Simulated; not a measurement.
Input:

Input:
```yaml
crystal:
  lattice:
    - [2.5427502902, 0.0, 0.0]
    - [-1.2713751451, 2.1802835117, 0.0]
    - [0.0, 0.0, 36.0]
  periodic: [true, true, false]
  atoms:
    - { symbol: C, position: [0.6666666667, 0.3333333333, 0.4649340602] }
    - { symbol: C, position: [0.0, 0.0, 0.4784354224] }
    - { symbol: C, position: [0.0, 0.0, 0.5215645776] }
    - { symbol: C, position: [0.3333333333, 0.6666666667, 0.5350659398] }
    - { symbol: H, position: [0.6666666667, 0.3333333333, 0.434324383] }
    - { symbol: H, position: [0.3333333333, 0.6666666667, 0.565675617] }
kpoints:
  mp_grid: { grid: [18, 18, 1] }
hamiltonian:
  xc: r2scan
  dispersion: d4
  pseudopotentials: { kind: paw }
scf:
  occupations: { method: gaussian, width: 0.005 }
relax:
  f_tol: 0.005
  max_steps: 150
output:
  eigenvalues: true
  stress: true
  write_potential: true
  volumetric_format: []
```

Output (shortened):

```
WARN output.stress: scf.convergence.dr2_threshold = 2.5e-8 eV (the default of a walk held to its f_tol) is looser than the 6e-10 eV advised for a printed …
Pseudopotential: C, paw, valence charge 4
Pseudopotential: H, paw, valence charge 1
Functional definition: r2SCAN
Crystal: 6 atoms, lattice volume = 199.581 Å³
Basis set: ecut = 500 eV, 5093 PW (Γ), exchange–correlation on 80×80×1080 points (64 copies of the dense FFT grid, shifted against one another)
Bands: 15, of which v1, the nominal top of the filled ones, is band 9 counted from 1 (8 counted from 0)
Symmetry: 4 space group operations
Space group: C2/m (ITA 12), of the structure as read, at distance tolerance 5.8e-5 Å
k-points: 91 of 324
SCF iter   1: F=—  HF=-1038.960424 eV  |F-HF|=—  |Δ(HF+E_count)|=         —  Δρ=3.71e-3  dr2=1.86e-2  dr2_τ=7.81e-1  ethr=1.77e-3  ⟨swp⟩=12.8  Hψ=13808  notcnv=0
preconditioner: auto → Resta (q_TF=auto, 1.827 Å⁻¹)
SCF iter   2: F=—  HF=-1039.011160 eV  |F-HF|=—  |Δ(HF+E_count)|=   5.07e-2  Δρ=2.30e-3  dr2=5.56e-3  dr2_τ=1.51e-4  ethr=1.03e-4  ⟨swp⟩=5.1  Hψ=4693  notcnv=0  defer=141
SCF iter   3: F=—  HF=-1039.012882 eV  |F-HF|=—  |Δ(HF+E_count)|=   1.72e-3  Δρ=4.20e-4  dr2=2.29e-4  dr2_τ=3.21e-5  ethr=3.09e-5  ⟨swp⟩=5.0  Hψ=3162  notcnv=0  defer=141
SCF iter   4: F=—  HF=-1039.012914 eV  |F-HF|=—  |Δ(HF+E_count)|=   3.16e-5  Δρ=1.34e-4  dr2=2.09e-5  dr2_τ=1.96e-6  ethr=1.27e-6  ⟨swp⟩=4.8  Hψ=3867  notcnv=0  defer=140
SCF iter   5: F=—  HF=-1039.012935 eV  |F-HF|=—  |Δ(HF+E_count)|=   2.09e-5  Δρ=3.89e-5  dr2=5.11e-6  dr2_τ=1.76e-7  ethr=1.16e-7  ⟨swp⟩=3.8  Hψ=3007  notcnv=0  defer=140
SCF iter   6: F=—  HF=-1039.012937 eV  |F-HF|=—  |Δ(HF+E_count)|=   2.59e-6  Δρ=2.45e-5  dr2=1.62e-6  dr2_τ=1.12e-7  ethr=2.84e-8  ⟨swp⟩=3.8  Hψ=3160  notcnv=0  defer=140
SCF iter   7: F=-1039.012937 eV  HF=-1039.012937 eV  |F-HF|=4.51e-8  |Δ(HF+E_count)|=   2.03e-7  Δρ=2.75e-6  dr2=1.36e-8  dr2_τ=2.73e-9  ethr=3.47e-9  ⟨swp⟩=24.7  Hψ=15443  notcnv=0
SCF 1 converged in 7 iterations: F = -1039.012937 eV  dr2 = 1.36e-8
relax step   1: F+E_penalty+E_count = -1039.01293735 eV  Δ(F+E_penalty+E_count) = +0.000e0 eV  max|allowed force component| = 3.186e-2 eV/Å  Δτ_max = 0.0000 Å  (7 SCF iters, dr2 threshold 6.25e-7 eV, accepted)
Crystal: 6 atoms, lattice volume = 199.581 Å³
iter 1 solved again at ethr=3.72e-7 eV; its pass at ethr=3.10e-3 eV (dr2=6.70e-5 eV) is discarded
SCF iter   1: F=—  HF=-1039.012984 eV  |F-HF|=—  |Δ(HF+E_count)|=         —  Δρ=2.57e-4  dr2=6.36e-5  dr2_τ=6.83e-5  ethr=3.72e-7  ⟨swp⟩=3.1  Hψ=6188  notcnv=0  defer=149
preconditioner: auto → Resta (q_TF=auto, 1.827 Å⁻¹)
SCF iter   2: F=—  HF=-1039.012990 eV  |F-HF|=—  |Δ(HF+E_count)|=   5.62e-6  Δρ=1.19e-4  dr2=1.14e-5  dr2_τ=5.65e-7  ethr=3.54e-7  ⟨swp⟩=3.9  Hψ=2733  notcnv=0  defer=149
SCF iter   3: F=—  HF=-1039.013007 eV  |F-HF|=—  |Δ(HF+E_count)|=   1.76e-5  Δρ=3.16e-5  dr2=2.23e-6  dr2_τ=9.47e-8  ethr=6.31e-8  ⟨swp⟩=3.6  Hψ=3073  notcnv=0  defer=149
SCF iter   4: F=-1039.013007 eV  HF=-1039.013007 eV  |F-HF|=2.48e-9  |Δ(HF+E_count)|=   2.95e-7  Δρ=7.06e-6  dr2=5.47e-8  dr2_τ=9.33e-9  ethr=3.52e-10  ⟨swp⟩=17.9  Hψ=14623  notcnv=0
SCF 2 converged in 4 iterations: F = -1039.013007 eV  dr2 = 5.47e-8
relax step   2: F+E_penalty+E_count = -1039.01300688 eV  Δ(F+E_penalty+E_count) = -6.953e-5 eV  max|allowed force component| = 2.071e-2 eV/Å  Δτ_max = 0.0028 Å  (4 SCF iters, dr2 threshold 6.34e-8 eV, accepted)
Crystal: 6 atoms, lattice volume = 199.581 Å³
SCF iter   1: F=—  HF=-1039.013015 eV  |F-HF|=—  |Δ(HF+E_count)|=         —  Δρ=2.59e-5  dr2=6.82e-7  dr2_τ=1.49e-6  ethr=4.50e-8  ⟨swp⟩=2.0  Hψ=3953  notcnv=0  defer=122
preconditioner: auto → Resta (q_TF=auto, 1.827 Å⁻¹)
SCF iter   2: F=—  HF=-1039.013015 eV  |F-HF|=—  |Δ(HF+E_count)|=   1.13e-7  Δρ=1.19e-5  dr2=1.22e-7  dr2_τ=4.33e-9  ethr=3.79e-9  ⟨swp⟩=2.9  Hψ=3581  notcnv=0  defer=52
SCF iter   3: F=—  HF=-1039.013015 eV  |F-HF|=—  |Δ(HF+E_count)|=   9.81e-9  Δρ=3.35e-6  dr2=3.09e-8  dr2_τ=2.02e-9  ethr=1.49e-10  ⟨swp⟩=15.9  Hψ=12853  notcnv=0
SCF iter   4: F=-1039.013015 eV  HF=-1039.013015 eV  |F-HF|=6.79e-10  |Δ(HF+E_count)|=   5.34e-9  Δρ=7.98e-7  dr2=4.17e-10  dr2_τ=3.11e-11  ethr=1.49e-10  ⟨swp⟩=12.8  Hψ=10449  notcnv=0
SCF 3 converged in 4 iterations: F = -1039.013015 eV  dr2 = 4.17e-10
relax step   3: F+E_penalty+E_count = -1039.01301504 eV  Δ(F+E_penalty+E_count) = -8.160e-6 eV  max|allowed force component| = 8.606e-3 eV/Å  Δτ_max = 0.0003 Å  (4 SCF iters, accepted)
Crystal: 6 atoms, lattice volume = 199.581 Å³
SCF iter   1: F=—  HF=-1039.013017 eV  |F-HF|=—  |Δ(HF+E_count)|=         —  Δρ=1.67e-5  dr2=2.80e-7  dr2_τ=6.84e-7  ethr=9.19e-9  ⟨swp⟩=3.4  Hψ=4387  notcnv=0  defer=31
preconditioner: auto → Resta (q_TF=auto, 1.827 Å⁻¹)
SCF iter   2: F=—  HF=-1039.013017 eV  |F-HF|=—  |Δ(HF+E_count)|=   7.37e-8  Δρ=7.63e-6  dr2=4.99e-8  dr2_τ=1.13e-9  ethr=1.56e-9  ⟨swp⟩=2.8  Hψ=3143  notcnv=0  defer=14
SCF iter   3: F=-1039.013017 eV  HF=-1039.013017 eV  |F-HF|=4.01e-9  |Δ(HF+E_count)|=   6.27e-9  Δρ=1.60e-6  dr2=6.77e-9  dr2_τ=2.78e-10  ethr=1.39e-10  ⟨swp⟩=15.1  Hψ=12383  notcnv=0
SCF 4 converged in 3 iterations: F = -1039.013017 eV  dr2 = 6.77e-9
relax step   4: F+E_penalty+E_count = -1039.01301719 eV  Δ(F+E_penalty+E_count) = -2.145e-6 eV  max|allowed force component| = 2.469e-4 eV/Å  Δτ_max = 0.0002 Å  (3 SCF iters, accepted)
Crystal: 6 atoms, lattice volume = 199.581 Å³
iter 1 solved again at ethr=3.77e-11 eV; its pass at ethr=3.10e-3 eV (dr2=6.78e-9 eV) is discarded
SCF iter   1: F=—  HF=-1039.013017 eV  |F-HF|=—  |Δ(HF+E_count)|=         —  Δρ=1.60e-6  dr2=6.78e-9  dr2_τ=2.78e-10  ethr=3.77e-11  ⟨swp⟩=1.7  Hψ=7860  notcnv=0
preconditioner: auto → Resta (q_TF=auto, 1.827 Å⁻¹)
iter 2 met the thresholds in force, and the SCF goes on: an eigenvalue changes by 5.26 meV, over its tolerance of 5.00 meV (output.eigenvalues, Limitations)
SCF iter   2: F=-1039.013017 eV  HF=-1039.013017 eV  |F-HF|=6.43e-11  |Δ(HF+E_count)|=  7.05e-10  Δρ=6.28e-7  dr2=6.92e-10  dr2_τ=8.26e-11  ethr=3.76e-11  ⟨swp⟩=12.7  Hψ=11337  notcnv=0
SCF iter   3: F=-1039.013017 eV  HF=-1039.013017 eV  |F-HF|=2.23e-10  |Δ(HF+E_count)|=  1.23e-10  Δρ=4.02e-7  dr2=1.06e-10  dr2_τ=6.06e-12  ethr=3.84e-12  ⟨swp⟩=8.2  Hψ=9258  notcnv=0
SCF 5 converged in 3 iterations: F = -1039.013017 eV  dr2 = 1.06e-10
WARN: The output density's exchange-correlation potential varies sharply where the density is thin …
the relaxation is at rest under the 4 symmetry operations that the run kept from its start: a minimum is not shown …
SCF converged after 3 iterations
Stability not checked: this state was not tested for a lower state beside it, because too few of the mixer's solves of this state at the end of the SCF gave a …
an eigenvalue changed by more than its tolerance at an iteration that met the thresholds in force, so the SCF went on 1 time …
Free energy (F): -1039.013017 eV
Harris-Foulkes:  -1039.013017 eV  (|F-HF|=2.23e-10)
Internal energy: -1039.013017 eV  (E = F + TS)
E sigma→0 (E₀):  -1039.013017 eV
Fermi energy:    -2.402607 eV
--- Per-component energies (eV) ---
  E_band       = -225.187602
  E_kinetic    = 395.348900
  E_local      = -39881.753190  (includes V_loc(G=0)·N_el)
  E_nonlocal   = 108.727007
  E_hartree    = 19727.586097
  E_xc         = -209.604109
  E_vxc        = -290.369951  (∫ρ·V_xc dr)
  E_paw        = -404.140382  (= ΣΔE_a)
  E_vpaw       = -27.918868  (= ΣTr[D̂ρ^β])
  E_aug_tail   = -0.000994  (compensation charges beyond the density's cutoff)
  E_vtau       = 15.607513  (kinetic-family band-sum trace: ∫τ·v_τ [+ j·A + Jᵃ·Aᵃ] dr)
  E_ewald      = 19225.178020
  E_disp       = -0.255271  (pairwise vdW)
  E_core_change = -0.099095  (= ΣΔE_core)
  E_smearing   =  0.000000  (= −TS)
  E_closure    =  0.000000  (closes the sum)
  Σ components = -1039.013017   (vs F -1039.013017, Δ=0.00e0)
  [band-id]    e_kinetic+e_local+e_nonlocal+2·e_hartree+e_vxc+e_vpaw+e_augmentation_tail+e_vtau = -225.187389   (vs E_band -225.187602, Δ=2.13e-4)
--- Forces (eV/Å), atoms counted from 1 ---
  atom   1  C      0.00000000    -0.00024913    -0.00000618
  atom   2  C      0.00000000    -0.00022924    -0.00007804
  atom   3  C      0.00000000     0.00022924     0.00007804
  atom   4  C      0.00000000     0.00024913     0.00000618
  atom   5  H      0.00000000     0.00021176    -0.00001880
  atom   6  H      0.00000000    -0.00021176     0.00001880
  max |Σ_I F_I| component: 0.0 eV/Å
--- 2D stress c σ (N/m, compression-positive) ---
       -4.966116       0.000000       0.000000
        0.000000      -0.364204       0.000000
        0.000000       0.000000       0.000000
  P = ½ c Tr σ = -2.6652 N/m
--- Band table (eV; the first three rows and the last of 91) ---
  k-point 0: bands = ["-24.9186", "-22.1569", "-15.9203", "-11.3201", "-6.1528", "-5.7264", "-5.6416", "-4.2266", "-4.1506", "-0.6546 (-0.6547°)", "-0.1564 (-0.1610°)", "0.2979", "0.4121", "1.0719", "1.2795"]
  k-point 1: bands = ["-24.8398", "-22.0813", "-15.8505", "-11.2675", "-6.1961", "-5.9961", "-5.9072", "-4.5095", "-4.3615", "-0.5598 (-0.5599°)", "-0.0834 (-0.0869°)", "0.3954", "0.4986", "1.1700", "1.3565"]
  k-point 2: bands = ["-24.6038", "-21.8550", "-15.6440", "-11.1149", "-7.1313", "-6.3735", "-6.1368", "-5.4320", "-4.7343", "-0.2819 (-0.2820°)", "0.1234 (0.1218°)", "0.6869", "0.7587", "1.4606", "1.5852"]
  k-point 90: bands = ["-20.4096", "-17.9550", "-15.3281", "-13.5294", "-11.6263", "-11.2578", "-10.1462", "-9.0414", "-7.4190", "3.0327", "3.8700 (3.8700°)", "5.2964 (5.2963°)", "5.5815 (5.5811°)", "6.0507", "6.1015"]
  ° read free of the cell's end (the report's vacuum.weakly_bound_levels)
--- Relaxed structure (4 steps of the walk, 4 accepted, 0 SCFs on fresh bases) ---
  F+E_penalty+E_count = -1039.01301719 eV   max|allowed force component| = 2.469e-4 eV/Å
  cell:  # Å, volume = 199.5810 Å³
    - [2.5427502902, 0.0, 0.0]
    - [-1.2713751451, 2.1802835117, 0.0]
    - [0.0, 0.0, 36.0]
  atoms:
    - { symbol: C, position: [0.6663201677610038, 0.33264033552200756, 0.4649603977314494] }
    - { symbol: C, position: [-0.00010431752345776018, -0.00020863504691552036, 0.47843906540650966] }
    - { symbol: C, position: [0.00010431752345776018, 0.00020863504691552036, 0.5215609345934902] }
    - { symbol: C, position: [0.333679832238996, 0.6673596644779922, 0.5350396022685504] }
    - { symbol: H, position: [0.6661472761399133, 0.3322945522798268, 0.43435551442831644] }
    - { symbol: H, position: [0.3338527238600864, 0.667705447720173, 0.5656444855716833] }
```

Cost: about 4 core-minutes (a rough figure) on shared cores.

This run is a variant of the relaxed cell: strain +1 % along x, +0 % along y, atoms relaxed.

The layer was typed in or built on a layer type; whether it exists free-standing was not checked. The strained cell keeps its size and symmetry.

Potentials: the later of the program's two PAW sets.

The program is a plane-wave DFT code.
